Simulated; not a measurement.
The cell below belongs to a search over invented structures; it isn't taken from experiment.

Input and command of a plane-wave DFT calculation:

```yaml
crystal:
  lattice:
    - [-5.5385938925, 0.1307349362, -0.0407669892]
    - [1.7951564198, 6.7366530787, -0.0513229408]
    - [0.9009132082, -0.833799663, -13.4764984]
  atoms:
    - { symbol: Pt, position: [1.02160301, 0.0118212358, 1.0070021611] }
    - { symbol: Pt, position: [0.4913392762, 0.0141005855, 0.506657058] }
    - { symbol: Pt, position: [-0.0135379881, 0.4867806544, 0.9937691013] }
    - { symbol: Pt, position: [0.4966005806, 0.5091442525, 0.5094221861] }
    - { symbol: Br, position: [0.911016704, 0.7037949654, 0.8741352431] }
    - { symbol: Br, position: [0.4057044425, 0.7315885761, 0.3668926199] }
    - { symbol: Br, position: [0.1461945686, 0.2465288947, 0.8815023978] }
    - { symbol: Br, position: [0.6421309075, 0.2586117916, 0.3847508464] }
    - { symbol: Br, position: [0.3434670514, 0.706864166, 0.6039750803] }
    - { symbol: Br, position: [0.8853034884, 0.7419812513, 0.122099338] }
    - { symbol: Br, position: [0.5711119313, 0.2856521639, 0.6229221153] }
    - { symbol: Br, position: [0.0990660277, 0.3031314627, 0.1268718527] }
basis:
  ecutwfc: 420
kpoints:
  mp_grid: { grid: [4, 2, 1] }
hamiltonian:
  xc: pbe
scf:
  occupations: { method: gaussian, width: 0.1 }
  lower_state_search: "off"
output:
  forces: true
  stress: true
  eigenvalues: true
relax:
  adjacent_minimum: "off"
  f_tol: 0.025
  max_steps: 60
  cell: { stress_tol: 0.25 }
```

```bash
dft run input.yaml --threads 1 --pin off --max-ram 2560MiB --backend cpu --events-out ev --progress --plain --runs-dir out
```

Processor: Intel(R) Xeon(R) Processor @ 2.70GHz, 1 thread, on a host shared with other jobs.

Problem. How long does it run, and how much memory does it take?

Solution. About 2.3 min, peak memory 0.72 GiB. 
